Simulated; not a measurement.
## Understanding AcAs (zincblende structure) from first principles

The computed numbers are results of HSE06, scalar-relativistic (no spin polarisation) in a plane-wave PAW code at 600 eV, 4×4×4 k-mesh, Gaussian smearing of 0.05 eV. The datasets are the program's generated set soft_2.

The cell came from substitution into a structure type; whether the compound takes it is for experiment to say.

The relaxed structure (symmetry read at 0.01 Å). It takes space group F-43m (No. 216, cubic). Conventional cell: a = 7.043 Å, b = 7.043 Å, c = 7.043 Å, α = 90.00°, β = 90.00°, γ = 90.00°. Around Ac (site symmetry -43m) lie 4 As at 3.05 Å. As (site symmetry -43m) is surrounded by 4 Ac at 3.05 Å. (Neighbours are counted to 15 % beyond the shortest distance.)

Results at this level of theory:

| Item | Value |
| --- | --- |
| Volume | 43.67 Å³/atom |
| Band gap | 1.76 eV |
| Smallest direct gap | 2.08 eV |
| f electrons (orthogonalised atomic orbitals) | Ac 0.32 |
| Bulk modulus (Birch–Murnaghan) | 40 GPa |
| Pressure derivative B0′ | 3.8 |

Formal charges Ac³⁺, As³⁻ balance and leave closed shells on every ion, so a band insulator is expected, and the gap is 1.76 eV.

It is indirect: 1.76 eV, against 2.08 eV for the smallest direct gap. Within 0.6 eV of the edges the projected states are 71 % As 4p at the top of the valence band and 81 % Ac 6d at the bottom of the conduction band. The valence edge mixes anion p with metal states, so the bond is partly covalent and the gap isn't a plain transfer from As to Ac.

Question: How stiff is it, in energy terms?

Answer: B0·V0 = 40.3 GPa × 43.56 Å³ = 10.95 eV/atom sets the scale: near the minimum ΔE ≈ ½ B0 V0 x², with x = V/V0 − 1, and a pressure of 0.4 GPa squeezes the volume by about 1 %. At the ends of the curve: x = −3.8 % predicts 7.7 meV/atom and the run gives 8.2; x = +4.3 % predicts 9.9 meV/atom and the run gives 9.2. Compression costs more and expansion less than the parabola says, since the crystal stiffens as it shrinks; B0′ measures that.

These numbers lack spin–orbit coupling. Pressures of hybrids are less tightly converged.

Run times: 5 of the runs behind this (HSE06 single point; inputs of 2 atoms) took 2.9 to 24 min of wall time each (median 3 min), on 4 threads of Arm Neoverse N1. Launch command: `dft run input.yaml --threads 4 --pin off --max-ram 6144MiB --backend cpu --events-out ev --progress --plain --runs-dir out`. The hosts were shared, and the program was a development build.
